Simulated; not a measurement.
LaBi:
```xyz
2
Lattice="0.0000 3.3303 3.3303 3.3303 0.0000 3.3303 3.3303 3.3303 0.0000" Properties=species:S:1:pos:R:3 pbc="T T T"
La     0.0000     0.0000     0.0000
Bi     3.3303     3.3303     3.3303
```

Relaxed with PBE. Special points in fractions of this cell's reciprocal vectors: Γ (0.000, 0.000, 0.000); X (0.500, 0.000, 0.500); U (0.625, 0.250, 0.625); K (0.375, 0.375, 0.750); L (0.500, 0.500, 0.500); W (0.500, 0.250, 0.750).

Question: List the band energies nearest the Fermi level at these points for DFT-PBE with PAW potentials.

Answer: In eV from the Fermi level; about four levels below and three above (degenerate sets whole), none deeper than 8.9 eV; points with the same levels are listed once.

```csv
k,below,above
Γ,–,0.18 0.18 0.18
X,-1.65 -0.35 -0.35 -0.21,1.74 1.76 1.80 1.80
U,-1.88 -1.59 -1.02,0.92 1.71 1.72
L,-3.22 -1.61 -1.61,1.53 1.71 1.71
W,-1.76 -1.47 -1.47,1.47 1.47 1.77 1.77
```

Space group Fm-3m (rock salt). The workflow started from an entry of the Crystallography Open Database (COD). Whether it is the stable phase at ambient conditions was not checked. The PBE relaxation kept the symmetry of its start; its stability against distortions is not shown here. Scalar-relativistic: spin–orbit coupling is off unless named, which matters more the heavier the elements.

Potentials: the later of the program's two PAW sets.
